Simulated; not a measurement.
Relaxed NaNbO₃ (cubic perovskite):

```yaml
crystal:
  lattice:
    - [7.82910, 0.00000, 0.00000]
    - [3.91455, 3.91455, 0.00000]
    - [3.91455, 0.00000, 3.91455]
  atoms:
    - { symbol: Na, position: [0.00000, 0.00000, 0.00000] }
    - { symbol: Na, position: [0.50000, 0.00000, 0.00000] }
    - { symbol: Nb, position: [0.75000, 0.50000, 0.50000] }
    - { symbol: Nb, position: [0.25000, 0.50000, 0.50000] }
    - { symbol: O, position: [0.00000, 0.50000, 0.00000] }
    - { symbol: O, position: [0.50000, 0.50000, 0.00000] }
    - { symbol: O, position: [0.50000, 0.50000, 0.50000] }
    - { symbol: O, position: [0.00000, 0.50000, 0.50000] }
    - { symbol: O, position: [0.00000, 0.00000, 0.50000] }
    - { symbol: O, position: [0.50000, 0.00000, 0.50000] }
```

A phonon eigenvector at R = (0.5, 0.5, 0.5) is frozen into this cell: atom i moves by Q times the vector below, so Q is the largest atomic displacement, in Å. The cell is held. It is one choice among 3 degenerate patterns. (q is in reciprocal vectors of the primitive cell; the cell shown is doubled to hold the pattern.)

| atom | x | y | z |
|---|---|---|---|
| O5 | 0.000 | -1.000 | 0.000 |
| O6 | 0.000 | 1.000 | 0.000 |
| O9 | 0.000 | 0.000 | 1.000 |
| O10 | 0.000 | 0.000 | -1.000 |

Atoms not listed stay in place.

Computed with LDA (plane waves to 420 eV, PAW, scalar-relativistic). k mesh 9×9×9 (Γ-centred), Fermi-Dirac smearing 0.05 eV. The energy includes the smearing's −TS. Compression counts positive. NaNbO3 is run without spin polarisation. NaNbO3 was relaxed with its symmetry unable to fall. This is a high-temperature form of NaNbO3. The zero of ΔE is the undisplaced structure.

| Q (Å) | ΔE (meV/cell) | −dE/dQ from forces (eV/Å) | P (GPa) |
|---|---|---|---|
| -0.660 | 662 | 6.320 | -13.4 |
| -0.550 | 145 | 3.250 | -10.6 |
| -0.440 | -88 | 1.130 | -7.5 |
| -0.330 | -136 | -0.119 | -4.6 |
| -0.220 | -90 | -0.594 | -2.1 |
| -0.110 | -27 | -0.466 | -0.6 |
| 0.000 | 0 | 0.000 | 0.0 |
| 0.110 | -27 | 0.466 | -0.6 |
| 0.220 | -90 | 0.594 | -2.1 |
| 0.330 | -136 | 0.119 | -4.6 |
| 0.440 | -88 | -1.130 | -7.5 |
| 0.550 | 145 | -3.250 | -10.6 |
| 0.660 | 662 | -6.320 | -13.4 |

Key numbers:

```
Item                                                                                                                            Value
-----------------------------------------------------------  ------------------------------------------------------------------------
Energy at Q = 0.660 Å                                                                                                    662 meV/cell
Space group of the distorted cell                                                                I4/mcm (No. 140), lowered from Pm-3m
Symmetry of the curve                                                                                   even: the same for both signs
Shape of the curve                                           a double well: the undisplaced structure is a maximum between two minima
Position of the deepest minimum (fit)                                                                                0.34 Å from zero
Depth of the well (fit)                                                                                 137 meV/cell, cell held fixed
Harmonic wavenumber from the curvature (finite differences)                                                                 142i cm⁻¹
Wavenumber by perturbation theory (DFPT, on another k mesh)                                                                 143i cm⁻¹
```

(A displaced cell: forces are minus the slopes of the energy, force constants its curvatures, and phonons follow from these.)
